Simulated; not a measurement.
A distorted cell of NaNbO3 (space group P4/mbm):

```xyz
10
Lattice="5.2494 0.0000 0.0000 0.0000 5.2494 0.0000 0.0000 0.0000 3.7954" Properties=species:S:1:pos:R:3 pbc="T T T"
Na     0.0000     2.6247     1.8977
Na     2.6247     0.0000     1.8977
Nb     2.6247     2.6247     0.0000
Nb     0.0000     0.0000     0.0000
O      4.3268     3.5473     0.0000
O      0.9226     1.7021     0.0000
O      1.7021     4.3268     0.0000
O      3.5473     0.9226     0.0000
O      0.0000     0.0000     1.8977
O      2.6247     2.6247     1.8977
```

Computed with r2SCAN (plane waves to 500 eV, PAW, scalar-relativistic). k mesh 6×6×8 (Γ-centred), Fermi-Dirac smearing 0.05 eV. E stands for the smeared free energy. Stress and pressure are positive under compression. The relaxing atoms change the space group within the scan (P4/mmm at V/V₀ = 1.160), so nothing is fitted. NaNbO3 is run without spin polarisation. NaNbO3 was relaxed with its symmetry unable to fall. This is one of several known forms of NaNbO3; the measured ambient cells at hand have space group No. 57.

Task: What is the stress tensor (GPa)?

Result: 
```
   22.2      0.0      0.0
    0.0     22.2      0.0
    0.0      0.0     35.6
```
The pressure, a third of the trace, is 26.7 GPa.

Task: It is the relaxed cell scaled evenly to V/V₀ = 0.880, atoms relaxed where free. What is its energy relative to the relaxed cell?

Result: 104.7 meV/atom.

(A scan under strain: stresses follow from slopes of the energy per volume, elastic moduli from its curvatures.)
